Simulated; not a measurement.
A run. Input:

Input:
```yaml
crystal:
  lattice:
    - [0.0, 3.3238721333, 3.3238721333]
    - [3.3238721333, 0.0, 3.3238721333]
    - [3.3238721333, 3.3238721333, 0.0]
  atoms:
    - { symbol: S, position: [0.75, 0.75, 0.75] }
    - { symbol: Pb, position: [0.0, 0.0, 0.0] }
kpoints:
  mp_grid: { grid: [7, 7, 7] }
basis: { xc_grid: 2 }
hamiltonian:
  xc: pbe
  pseudopotentials: { kind: paw }
scf:
  occupations: { method: gaussian, width: 0.01 }
relax:
  f_tol: 0.01
  max_steps: 60
  cell: { stress_tol: 0.004 }
output: { eigenvalues: true }
```

Output (shortened):

```
Pseudopotential: S, paw, valence charge 6
Pseudopotential: Pb, paw, valence charge 14
Functional definition: PBE
Crystal: 2 atoms, lattice volume = 73.445 Å³
Basis set: ecut = 420 eV, 1459 PW (Γ), exchange–correlation on 64×64×64 points (8 copies of the dense FFT grid, shifted against one another)
Bands: 14, of which v1, the nominal top of the filled ones, is band 10 counted from 1 (9 counted from 0)
Symmetry: 24 space group operations
Space group: F-43m (ITA 216), of the structure as read, at distance tolerance 4.2e-5 Å
k-points: 20 of 343 (time reversal used)
SCF iter   1: F=—  HF=-12809.212573 eV  |F-HF|=—  |Δ(HF+E_count)|=         —  Δρ=2.52e-3  dr2=1.20e-2  ethr=1.77e-3  ⟨swp⟩=6.8  Hψ=1745  notcnv=0
preconditioner: auto → none
SCF iter   2: F=—  HF=-12809.210319 eV  |F-HF|=—  |Δ(HF+E_count)|=   2.25e-3  Δρ=1.66e-3  dr2=3.32e-3  ethr=6.01e-5  ⟨swp⟩=2.6  Hψ=647  notcnv=0
SCF iter   3: F=—  HF=-12809.209656 eV  |F-HF|=—  |Δ(HF+E_count)|=   6.63e-4  Δρ=5.00e-4  dr2=2.43e-4  ethr=1.66e-5  ⟨swp⟩=2.1  Hψ=424  notcnv=0
SCF iter   4: F=—  HF=-12809.209940 eV  |F-HF|=—  |Δ(HF+E_count)|=   2.83e-4  Δρ=2.24e-4  dr2=2.97e-5  ethr=1.22e-6  ⟨swp⟩=3.1  Hψ=562  notcnv=0
SCF iter   5: F=—  HF=-12809.209901 eV  |F-HF|=—  |Δ(HF+E_count)|=   3.87e-5  Δρ=7.50e-5  dr2=2.74e-6  ethr=1.49e-7  ⟨swp⟩=2.0  Hψ=420  notcnv=0
SCF iter   6: F=—  HF=-12809.209901 eV  |F-HF|=—  |Δ(HF+E_count)|=   2.49e-8  Δρ=1.81e-5  dr2=2.37e-7  ethr=1.37e-8  ⟨swp⟩=2.0  Hψ=458  notcnv=0
SCF iter   7: F=-12809.209901 eV  HF=-12809.209901 eV  |F-HF|=6.28e-10  |Δ(HF+E_count)|=   1.23e-7  Δρ=5.26e-6  dr2=1.77e-8  ethr=5.00e-10  ⟨swp⟩=5.8  Hψ=1297  notcnv=0
SCF 1 converged in 7 iterations: F = -12809.209901 eV  dr2 = 1.77e-8
relax step   1: F+E_penalty+E_count = -12809.20990109 eV  Δ(F+E_penalty+E_count) = +0.000e0 eV  max|allowed force component| = 7.031e-16 eV/Å  Δτ_max = 0.0000 Å  P = -0.004 GPa  Ω = 73.445 Å³  (7 SCF iters, dr2 threshold 1.00e-7 eV, accepted)
Crystal: 2 atoms, lattice volume = 73.445 Å³
iter 1 solved again at ethr=3.19e-7 eV; its pass at ethr=3.10e-3 eV (dr2=6.38e-5 eV) is discarded
SCF iter   1: F=—  HF=-12809.209929 eV  |F-HF|=—  |Δ(HF+E_count)|=         —  Δρ=5.42e-6  dr2=1.81e-8  ethr=3.19e-7  ⟨swp⟩=3.8  Hψ=2609  notcnv=0
preconditioner: auto → none
SCF iter   2: F=—  HF=-12809.209901 eV  |F-HF|=—  |Δ(HF+E_count)|=   2.76e-5  Δρ=1.73e-6  dr2=3.03e-9  ethr=9.05e-11  ⟨swp⟩=2.5  Hψ=518  notcnv=0
SCF iter   3: F=—  HF=-12809.209901 eV  |F-HF|=—  |Δ(HF+E_count)|=   2.63e-9  Δρ=1.10e-6  dr2=1.60e-9  ethr=1.51e-11  ⟨swp⟩=2.9  Hψ=470  notcnv=0
SCF iter   4: F=—  HF=-12809.209901 eV  |F-HF|=—  |Δ(HF+E_count)|=  2.35e-10  Δρ=2.30e-7  dr2=5.53e-11  ethr=7.99e-12  ⟨swp⟩=2.0  Hψ=337  notcnv=0
SCF iter   5: F=—  HF=-12809.209901 eV  |F-HF|=—  |Δ(HF+E_count)|=  1.67e-10  Δρ=6.17e-8  dr2=4.44e-12  ethr=2.76e-13 (applied; sched 1.00e-12)  ⟨swp⟩=2.0  Hψ=380  notcnv=0
SCF iter   6: F=—  HF=-12809.209901 eV  |F-HF|=—  |Δ(HF+E_count)|=  7.28e-12  Δρ=3.31e-8  dr2=1.74e-12  ethr=2.22e-14 (applied; sched 1.00e-12)  ⟨swp⟩=2.5  Hψ=467  notcnv=0
SCF iter   7: F=—  HF=-12809.209901 eV  |F-HF|=—  |Δ(HF+E_count)|=  1.82e-12  Δρ=1.15e-8  dr2=2.04e-13  ethr=8.69e-15 (applied; sched 1.00e-12)  ⟨swp⟩=1.6  Hψ=332  notcnv=0
SCF iter   8: F=-12809.209901 eV  HF=-12809.209901 eV  |F-HF|=0.00e0  |Δ(HF+E_count)|=  3.64e-12  Δρ=2.09e-9  dr2=6.12e-15  ethr=1.00e-12  ⟨swp⟩=4.3  Hψ=864  notcnv=0
SCF 2 converged in 8 iterations: F = -12809.209901 eV  dr2 = 6.12e-15
relax step   2: F+E_penalty+E_count = -12809.20990110 eV  Δ(F+E_penalty+E_count) = -4.622e-9 eV  max|allowed force component| = 7.401e-16 eV/Å  Δτ_max = 0.0000 Å  P = -0.004 GPa  Ω = 73.445 Å³  stress off target by 3.64e-3 GPa  SCF on the basis re-selected at …
basis re-selected at this cell: Δ(F+E_penalty+E_count) = -4.622e-9 eV, ΔP =  0.000 GPa vs the last step
the relaxation is at rest under the 24 symmetry operations that the run kept from its start: a minimum is not shown …
SCF converged after 8 iterations
Free energy (F): -12809.209901 eV
Harris-Foulkes:  -12809.209901 eV  (|F-HF|=0.00e0)
Internal energy: -12809.209901 eV  (E = F + TS)
E sigma→0 (E₀):  -12809.209901 eV
Fermi energy:    4.924398 eV
--- Per-component energies (eV) ---
  E_band       = -125.878123
  E_kinetic    = 392.247012
  E_local      = -1579.885626  (includes V_loc(G=0)·N_el)
  E_nonlocal   = 378.282251
  E_hartree    = 618.824959
  E_xc         = -317.631573
  E_vxc        = -219.144807  (∫ρ·V_xc dr)
  E_paw        = -11003.108516  (= ΣΔE_a)
  E_vpaw       = -335.026916  (= ΣTr[D̂ρ^β])
  E_aug_tail   = 0.000047  (compensation charges beyond the density's cutoff)
  E_ewald      = -1297.938456
  E_smearing   =  0.000000  (= −TS)
  E_closure    = 0.000000  (closes the sum)
  Σ components = -12809.209901   (vs F -12809.209901, Δ=0.00e0)
  [band-id]    e_kinetic+e_local+e_nonlocal+2·e_hartree+e_vxc+e_vpaw+e_augmentation_tail = -125.878122   (vs E_band -125.878123, Δ=7.49e-7)
--- Forces (eV/Å), atoms counted from 1 ---
  atom   1  S      0.00000000     0.00000000     0.00000000
  atom   2  Pb     0.00000000     0.00000000     0.00000000
  max |Σ_I F_I| component: 2.22e-16 eV/Å
--- Stress (GPa, compression-positive) ---
       -0.003638       0.000000       0.000000
        0.000000      -0.003638       0.000000
        0.000000       0.000000      -0.003638
  P = ⅓ Tr σ = -0.0036 GPa (-0.036 kbar)
--- Band table (eV; the first three rows and the last of 20) ---
  k-point 0: bands = ["-12.0954", "-12.0954", "-12.0954", "-12.0630", "-12.0630", "-7.9331", "-1.4351", "2.8851", "2.8851", "2.8851", "7.0451", "7.0451", "7.0451", "9.8380"]
  k-point 1: bands = ["-12.1005", "-12.0931", "-12.0931", "-12.0628", "-12.0628", "-7.8246", "-1.7608", "2.7778", "2.7778", "2.9307", "6.8828", "7.2262", "7.2262", "10.7170"]
  k-point 2: bands = ["-12.1119", "-12.0889", "-12.0889", "-12.0614", "-12.0614", "-7.5496", "-2.4576", "2.5646", "2.5646", "2.8514", "7.2249", "7.5524", "7.5524", "11.5554"]
  k-point 19: bands = ["-12.1328", "-12.0816", "-12.0731", "-12.0654", "-12.0586", "-6.9829", "-3.4348", "1.3312", "1.7559", "4.4175", "6.8864", "7.7030", "9.3311", "10.5069"]
--- Relaxed structure (1 steps of the walk, 1 accepted, 1 SCFs on fresh bases) ---
  F+E_penalty+E_count = -12809.20990110 eV   max|allowed force component| = 7.401e-16 eV/Å   (the final SCF, on the basis selected at the relaxed cell)
  cell:  # Å, volume = 73.4451 Å³
    - [0.0, 3.3238721333, 3.3238721333]
    - [3.3238721333, 0.0, 3.3238721333]
    - [3.3238721333, 3.3238721333, 0.0]
  atoms:
    - { symbol: S, position: [0.75, 0.75, 0.75] }
    - { symbol: Pb, position: [0.0, 0.0, 0.0] }
```

Cost: about 5 core-seconds (a rough figure) on shared cores.

The start of the workflow was typed in or built on a structure type; neither database checked (COD, Materials Project) lists it. It is not the phase usual at ambient conditions (space group No. 225). The PBE relaxation kept the symmetry of its start; whether a distortion lowers the energy is not shown. Scalar-relativistic: spin–orbit coupling is off unless named, which matters more the heavier the elements.

Potentials: the later of the program's two PAW sets.

The program is a plane-wave DFT code.
